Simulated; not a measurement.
Input file for the program:

Input:
```yaml
crystal:
  lattice:
    - [6.5573130421, 0.0, 0.0]
    - [0.0, 7.9416280936, 0.0]
    - [0.0, 0.0, 4.9461228002]
  atoms:
    - { symbol: Ca, position: [0.0806503603, 0.6199634777, 0.9525145636] }
    - { symbol: Ca, position: [0.9193496397, 0.3800365223, 0.4525145636] }
    - { symbol: Ca, position: [0.5806503603, 0.8800365223, 0.9525145636] }
    - { symbol: Ca, position: [0.4193496397, 0.1199634777, 0.4525145636] }
    - { symbol: Zr, position: [0.0715743331, 0.1272786745, 0.9729244232] }
    - { symbol: Zr, position: [0.9284256669, 0.8727213255, 0.4729244232] }
    - { symbol: Zr, position: [0.5715743331, 0.3727213255, 0.9729244232] }
    - { symbol: Zr, position: [0.4284256669, 0.6272786745, 0.4729244232] }
    - { symbol: N, position: [0.0631133866, 0.1065399086, 0.3981846997] }
    - { symbol: N, position: [0.9368866134, 0.8934600914, 0.8981846997] }
    - { symbol: N, position: [0.5631133866, 0.3934600914, 0.3981846997] }
    - { symbol: N, position: [0.4368866134, 0.6065399086, 0.8981846997] }
    - { symbol: N, position: [0.1063429775, 0.6512121351, 0.4363763135] }
    - { symbol: N, position: [0.8936570225, 0.3487878649, 0.9363763135] }
    - { symbol: N, position: [0.6063429775, 0.8487878649, 0.4363763135] }
    - { symbol: N, position: [0.3936570225, 0.1512121351, 0.9363763135] }
kpoints:
  mp_grid: { grid: [4, 4, 6] }
basis: { xc_grid: 2 }
hamiltonian:
  xc: pbe
  pseudopotentials: { paw: { folder: ./paw }, kind: paw }
scf:
  occupations: { method: gaussian, width: 0.01 }
relax:
  f_tol: 0.01
  max_steps: 60
  cell: { stress_tol: 0.015 }
output: { eigenvalues: true }
```

Output (shortened):

```
Pseudopotential: Ca, paw, valence charge 10
Pseudopotential: Zr, paw, valence charge 12
Pseudopotential: N, paw, valence charge 5
Functional definition: PBE
Crystal: 16 atoms, lattice volume = 257.573 Å³
Basis set: ecut = 420 eV, 5043 PW (Γ), exchange–correlation on 90×108×72 points (8 copies of the dense FFT grid, shifted against one another)
Bands: 80, of which v1, the nominal top of the filled ones, is band 64 counted from 1 (63 counted from 0)
Symmetry: 4 space group operations
Space group: Pna21 (ITA 33), of the structure as read, at distance tolerance 6.4e-5 Å
k-points: 36 of 96 (time reversal used)
SCF 1 converged in 9 iterations: F = -27097.776739 eV  dr2 = 2.37e-8
relax step   1: F+E_penalty+E_count = -27097.77673942 eV  Δ(F+E_penalty+E_count) = +0.000e0 eV  max|allowed force component| = 5.479e-3 eV/Å  Δτ_max = 0.0000 Å  P = +0.010 GPa  Ω = 257.573 Å³  (9 SCF iters, dr2 threshold 1.00e-7 eV, accepted)
Crystal: 16 atoms, lattice volume = 257.555 Å³
SCF 2 converged in 5 iterations: F = -27097.776811 eV  dr2 = 3.15e-9
relax step   2: F+E_penalty+E_count = -27097.77681057 eV  Δ(F+E_penalty+E_count) = -7.115e-5 eV  max|allowed force component| = 6.429e-3 eV/Å  Δτ_max = 0.0008 Å  P = +0.005 GPa  Ω = 257.555 Å³  energy of the carried Pulay correction = +1.748e-5 eV  (5 SCF …
Crystal: 16 atoms, lattice volume = 257.500 Å³
Basis set: ecut = 420 eV, 5035 PW (Γ), exchange–correlation on 90×108×72 points (8 copies of the dense FFT grid, shifted against one another)
SCF 3 converged in 7 iterations: F = -27097.776952 eV  dr2 = 1.02e-9
relax step   3: F+E_penalty+E_count = -27097.77695231 eV  Δ(F+E_penalty+E_count) = -1.417e-4 eV  max|allowed force component| = 7.180e-3 eV/Å  Δτ_max = 0.0020 Å  P = -0.020 GPa  Ω = 257.500 Å³  energy of the carried Pulay correction = +7.268e-5 eV  (7 SCF …
Crystal: 16 atoms, lattice volume = 256.936 Å³
Basis set: ecut = 420 eV, 5015 PW (Γ), exchange–correlation on 90×108×72 points (8 copies of the dense FFT grid, shifted against one another)
SCF 4 converged in 8 iterations: F = -27097.777503 eV  dr2 = 4.87e-10
relax step   4: F+E_penalty+E_count = -27097.77750261 eV  Δ(F+E_penalty+E_count) = -5.503e-4 eV  max|allowed force component| = 1.221e-2 eV/Å  Δτ_max = 0.0069 Å  P = +0.080 GPa  Ω = 256.936 Å³  energy of the carried Pulay correction = +6.210e-4 eV  (8 SCF …
Crystal: 16 atoms, lattice volume = 257.163 Å³
Basis set: ecut = 420 eV, 5027 PW (Γ), exchange–correlation on 90×108×72 points (8 copies of the dense FFT grid, shifted against one another)
SCF 5 converged in 6 iterations: F = -27097.777404 eV  dr2 = 1.24e-8
relax step   5: F+E_penalty+E_count = -27097.77740439 eV  Δ(F+E_penalty+E_count) = +9.821e-5 eV  max|allowed force component| = 4.309e-3 eV/Å  Δτ_max = 0.0014 Å  P = -0.020 GPa  Ω = 257.163 Å³  energy of the carried Pulay correction = +4.022e-4 eV  (6 SCF …
Crystal: 16 atoms, lattice volume = 257.158 Å³
SCF 6 converged in 6 iterations: F = -27097.777422 eV  dr2 = 4.19e-10
relax step   6: F+E_penalty+E_count = -27097.77742237 eV  Δ(F+E_penalty+E_count) = -1.797e-5 eV  max|allowed force component| = 1.014e-3 eV/Å  Δτ_max = 0.0006 Å  P = +0.002 GPa  Ω = 257.158 Å³  energy of the carried Pulay correction = +4.067e-4 eV  (6 SCF …
Crystal: 16 atoms, lattice volume = 257.158 Å³
SCF 7 converged in 6 iterations: F = -27097.777107 eV  dr2 = 1.08e-11
relax step   7: F+E_penalty+E_count = -27097.77710661 eV  Δ(F+E_penalty+E_count) = +3.158e-4 eV  max|allowed force component| = 1.026e-3 eV/Å  Δτ_max = 0.0000 Å  P =  0.000 GPa  Ω = 257.158 Å³  stress off target by 3.25e-3 GPa  SCF on the basis re-selected at …
SCF converged after 6 iterations
Free energy (F): -27097.777107 eV
Harris-Foulkes:  -27097.777107 eV  (|F-HF|=7.28e-12)
Internal energy: -27097.777107 eV  (E = F + TS)
E sigma→0 (E₀):  -27097.777107 eV
Fermi energy:    9.825687 eV
--- Per-component energies (eV) ---
  E_band       = -913.477329
  E_kinetic    = 3311.258167
  E_local      = -7267.036775  (includes V_loc(G=0)·N_el)
  E_nonlocal   = 935.707668
  E_hartree    = 2454.409773
  E_xc         = -1614.115303
  E_vxc        = -1979.290449  (∫ρ·V_xc dr)
  E_paw        = -16336.970956  (= ΣΔE_a)
  E_vpaw       = -822.942145  (= ΣTr[D̂ρ^β])
  E_aug_tail   = 0.006639  (compensation charges beyond the density's cutoff)
  E_ewald      = -8581.036320
  E_smearing   =  0.000000  (= −TS)
  E_closure    =  0.000000  (closes the sum)
  Σ components = -27097.777107   (vs F -27097.777107, Δ=0.00e0)
--- Forces (eV/Å), atoms counted from 1 ---
  atom   1  Ca     0.00052584     0.00036204    -0.00020455
  atom   2  Ca    -0.00052584    -0.00036204    -0.00020455
  atom   3  Ca     0.00052584    -0.00036204    -0.00020455
  atom   4  Ca    -0.00052584     0.00036204    -0.00020455
  atom   5  Zr    -0.00028154    -0.00001646    -0.00102580
  atom   6  Zr     0.00028154     0.00001646    -0.00102580
  atom   7  Zr    -0.00028154     0.00001646    -0.00102580
  atom   8  Zr     0.00028154    -0.00001646    -0.00102580
  atom   9  N      0.00017639     0.00013276     0.00061084
  atom  10  N     -0.00017639    -0.00013276     0.00061084
  atom  11  N      0.00017639    -0.00013276     0.00061084
  atom  12  N     -0.00017639     0.00013276     0.00061084
  atom  13  N      0.00000011    -0.00037122     0.00061948
  atom  14  N     -0.00000011     0.00037122     0.00061948
  atom  15  N      0.00000011     0.00037122     0.00061948
  atom  16  N     -0.00000011    -0.00037122     0.00061948
  max |Σ_I F_I| component: 8.40e-8 eV/Å
--- Stress (GPa, compression-positive) ---
       -0.003253       0.000000       0.000000
        0.000000       0.003047       0.000000
        0.000000       0.000000      -0.001089
  P = ⅓ Tr σ = -0.0004 GPa (-0.004 kbar)
--- Band table (eV; the first three rows and the last of 36) ---
  k-point 0: bands = ["-38.6340", "-38.6263", "-38.5973", "-38.5898", "-29.6813", "-29.6742", "-29.6364", "-29.6293", "-16.9542", "-16.9391", "-16.9301", "-16.8973", "-16.8762", "-16.8257", "-16.7553", "-16.7029", "-16.7029", "-16.6897", "-16.6872", …
  k-point 1: bands = ["-38.6314", "-38.6239", "-38.5997", "-38.5922", "-29.6783", "-29.6710", "-29.6395", "-29.6321", "-16.9684", "-16.9542", "-16.9464", "-16.9147", "-16.8737", "-16.8314", "-16.7451", "-16.6990", "-16.6952", "-16.6765", "-16.6764", …
  k-point 2: bands = ["-38.6246", "-38.6171", "-38.6063", "-38.5988", "-29.6701", "-29.6625", "-29.6477", "-29.6401", "-16.9909", "-16.9775", "-16.9761", "-16.9507", "-16.8672", "-16.8437", "-16.7275", "-16.7015", "-16.6777", "-16.6671", "-16.6573", …
  k-point 35: bands = ["-38.6117", "-38.6117", "-38.6117", "-38.6117", "-29.6550", "-29.6550", "-29.6550", "-29.6550", "-16.9906", "-16.9906", "-16.9899", "-16.9899", "-16.7880", "-16.7880", "-16.7873", "-16.7873", "-16.6503", "-16.6503", "-16.6487", …
--- Relaxed structure (6 steps of the walk, 6 accepted, 1 SCFs on fresh bases) ---
  F+E_penalty+E_count = -27097.77710661 eV   max|allowed force component| = 1.026e-3 eV/Å   (the final SCF, on the basis selected at the relaxed cell)
  cell:  # Å, volume = 257.1579 Å³
    - [6.559388216363254, 0.0, 0.0]
    - [0.0, 7.95598069460315, 0.0]
    - [0.0, 0.0, 4.927684323789476]
  atoms:
    - { symbol: Ca, position: [0.08038871087506248, 0.6199211275188787, 0.9518198143486853] }
    - { symbol: Ca, position: [0.9196112891249376, 0.3800788724811212, 0.45181981434868534] }
    - { symbol: Ca, position: [0.5803887108750624, 0.8800788724811212, 0.9518198143486853] }
    - { symbol: Ca, position: [0.41961128912493756, 0.11992112751887878, 0.45181981434868534] }
    - { symbol: Zr, position: [0.07143069139679617, 0.1272651224688908, 0.9718427708341948] }
    - { symbol: Zr, position: [0.928569308603204, 0.872734877531109, 0.4718427708341946] }
    - { symbol: Zr, position: [0.5714306913967963, 0.3727348775311091, 0.9718427708341948] }
    - { symbol: Zr, position: [0.42856930860320386, 0.6272651224688909, 0.4718427708341946] }
    - { symbol: N, position: [0.0630837379481087, 0.10660615548362638, 0.39967879465777884] }
    - { symbol: N, position: [0.9369162620518914, 0.8933938445163735, 0.8996787946577792] }
    - { symbol: N, position: [0.5630837379481086, 0.39339384451637355, 0.39967879465777884] }
    - { symbol: N, position: [0.4369162620518914, 0.6066061554836264, 0.8996787946577792] }
    - { symbol: N, position: [0.10642887116177874, 0.6514046122708993, 0.4366586201593411] }
    - { symbol: N, position: [0.8935711288382212, 0.3485953877291007, 0.9366586201593411] }
    - { symbol: N, position: [0.6064288711617788, 0.8485953877291006, 0.4366586201593411] }
    - { symbol: N, position: [0.3935711288382213, 0.1514046122708993, 0.9366586201593411] }
```

Cost: about 9 core-minutes (a rough figure) on shared cores.

Space group Pna2_1. The start of the workflow was typed in or built on a structure type; neither database checked (COD, Materials Project) lists it. Its standing as an ambient phase is unchecked. The cell was relaxed with PBE under the symmetry of its start; its stability against distortions is not shown here. The run is not spin-polarised. Spin–orbit coupling is left out wherever it is not named.

Potentials: the earlier of the program's two PAW sets.

The program is a plane-wave DFT code.
